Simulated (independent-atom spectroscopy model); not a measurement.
Model calculation of the angle-resolved photoelectron peak ratio of a uniform film on a substrate, with effective attenuation lengths from TPP-2M inelastic mean free paths (nominal band gaps) corrected for elastic scattering by the single-scattering albedo, Dirac-Hartree-Slater cross sections, magic-angle geometry in the dipole approximation. Angles are from the surface normal. Film WO₃ (6.78 g/cm³) on SiO₂ (2.2 g/cm³), photon energy 1486.7 eV, peaks W 4d5/2 (film) and Si 2s (substrate).

Attenuation lengths: 1.81 nm for the film peak in the film, 1.92 nm for the substrate peak in the film and 3.46 nm in the substrate.

Problem. The model is R = R∞·[1 − exp(−d/(L_f cos θ))]/exp(−d/(L_s cos θ)), with L_f and L_s the lengths of the film and substrate peaks in the film, and R∞ = 4.212 the ratio of the two bulk signals. How thick is the film?

| emission angle (°) | film/substrate ratio |
| --- | --- |
| 0 | 13.3 |
| 10 | 13.7 |
| 20 | 15.0 |
| 30 | 17.6 |
| 40 | 22.7 |
| 45 | 27.1 |
| 50 | 33.9 |
| 55 | 45.3 |

Solution. d = 2.7 nm. At normal emission 1 − exp(−d/L_f) = 0.775 and exp(−d/L_s) = 0.245, which gives R ≈ 13.3.
